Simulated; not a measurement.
BN (P6_3/mmc), relaxed with r²SCAN+D4 (plane waves, PAW): a = b = 2.497 Å, c = 6.662 Å, α = β = 90.00°, γ = 120.00°.

- gap (eV) = 4.22
- ΔH_f (eV/atom) = -1.38
- B₀ by P(V) fit (GPa) = 30.8

### Question
The same phase is relaxed and computed with PBE+D3(BJ) in the same code. What are the cell and these values now?

### Answer
a = b = 2.5050 Å, c = 6.6646 Å, α = β = 90.00°, γ = 120.00°.

* **gap (eV)**: 3.63
* **ΔH_f (eV/atom)**: -1.24
* **B₀ by P(V) fit (GPa)**: 27.0

Not the usual ambient phase: BN, P6_3/mmc (B on 2b, N on 2d). All cells were relaxed under the symmetry of their starts (and spin orders); stability against distortions was not tested throughout.

Potentials: the earlier of the program's two PAW sets. The files were generated under PBE; for other functionals the program regenerates the frozen cores, and for LDA and PBEsol the local potential too.

The program is a plane-wave DFT code.

Formation energies count from the lowest solids of the elements computed at the same level, not from gases.
